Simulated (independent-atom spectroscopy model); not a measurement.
X-ray reflectivity of AlAs / Ni / Al₂O₃

Simulated: specular X-ray reflectivity by Parratt recursion with Névot-Croce roughness and Henke factors; no beam divergence or background; θ is the grazing angle of incidence, not 2θ. Photon energy 17479.3 eV; layers from the top.

```csv
layer,density (g/cm³),thickness (nm),roughness of its top (nm)
AlAs,3.43,4.25,0.45
Ni,8.46,5.61,0.9
Al₂O₃,3.95,substrate,0.67
```

```
θ (°)  log₁₀ R
  0.1    -0.03
 0.15    -0.19
  0.2    -0.67
 0.25    -1.44
  0.3    -2.01
 0.35    -2.39
  0.4    -3.21
 0.45    -3.61
  0.5    -3.13
 0.55    -3.24
  0.6    -3.81
 0.65    -5.72
  0.7    -4.65
 0.75    -4.59
  0.8    -5.27
 0.85    -5.72
  0.9    -5.10
 0.95    -5.16
    1    -5.66
 1.05    -6.31
  1.1    -6.03
 1.15    -6.05
  1.2    -6.45
 1.25    -6.86
  1.3    -6.77
 1.35    -6.83
  1.4    -7.12
 1.45    -7.43
  1.5    -7.51
 1.55    -7.62
  1.6    -7.87
 1.65    -8.12
  1.7    -8.27
 1.75    -8.43
  1.8    -8.65
 1.85    -8.88
```

The reflectivity stays below one half from 0.2° on. Away from its ends the grid shows 5 minima deeper than 0.02 in log₁₀ R, and log₁₀ R is -8.9 at 1.85°.
